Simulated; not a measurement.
RaSe (rocksalt structure)

Level of theory: DFT, PBE, scalar-relativistic, no spin polarisation; plane waves to 600 eV with PAW datasets, 8×8×8 k-mesh, Gaussian smearing of 0.05 eV; PAW files: the program's generated set soft_2.

```
Ra Se
1.0
     0.00000    3.42861    3.42861
     3.42861    0.00000    3.42861
     3.42861    3.42861    0.00000
Ra Se
1 1
Direct
  0.50000 0.50000 0.50000
  0.00000 0.00000 0.00000
```

The cell came from substitution into a structure type; whether the compound takes it is for experiment to say.

The cell above was scaled in volume, its shape and atoms being fixed by the lattice's symmetry. Energies are counted from the cell above.

The cell is relaxed to zero pressure at this level.

| V (Å³/atom) | ΔE (meV/atom) | P (GPa) | gap on the mesh (eV) |
| --- | --- | --- | --- |
| 38.09 | 14.1 | 2.1 | 2.17 |
| 38.69 | ? | ? | ? |
| 39.50 | 1.8 | 0.7 | 2.22 |
| 40.30 | 0.0 | 0.0 | 2.25 |
| 41.11 | 1.6 | -0.6 | 2.27 |
| 41.92 | 6.2 | -1.2 | 2.24 |
| 43.13 | 18.0 | -1.9 | 2.14 |
| 44.33 | 34.9 | -2.5 | 2.05 |

(1) Fill in the withheld row.

(2) What do the points give for the equilibrium volume, the bulk modulus and its pressure derivative (third-order Birch–Murnaghan)?

Answers:

(1) ΔE (meV/atom): 7.3, P (GPa): 1.5, gap on the mesh (eV): 2.19.

(2) V0 = 40.31 Å³/atom, B0 = 33 GPa, B0′ = 4.6.

B0·V0 = 33.2 GPa × 40.31 Å³ = 8.36 eV/atom sets the scale: near the minimum ΔE ≈ ½ B0 V0 x², with x = V/V0 − 1, and a pressure of 0.3 GPa squeezes the volume by about 1 %. At the ends of the curve: x = −5.5 % predicts 12.7 meV/atom and the run gives 14.1; x = +10.0 % predicts 41.6 meV/atom and the run gives 34.9. The lopsidedness is anharmonic: atoms resist being pushed together more than being pulled apart.

Kohn–Sham gaps of semilocal functionals lie under measured ones, often by a third or more. No spin–orbit coupling, a notable omission for heavy elements.

Cost: 8 of the runs behind this (PBE single point; inputs of 2 atoms) took 11 to 45 s of wall time each (median 12 s), on 2 threads (processor not recorded). Launch command: `dft run input.yaml --threads 2 --pin off --max-ram 2662MiB --backend cpu --events-out ev --progress --plain --runs-dir out`. The program was a development build.
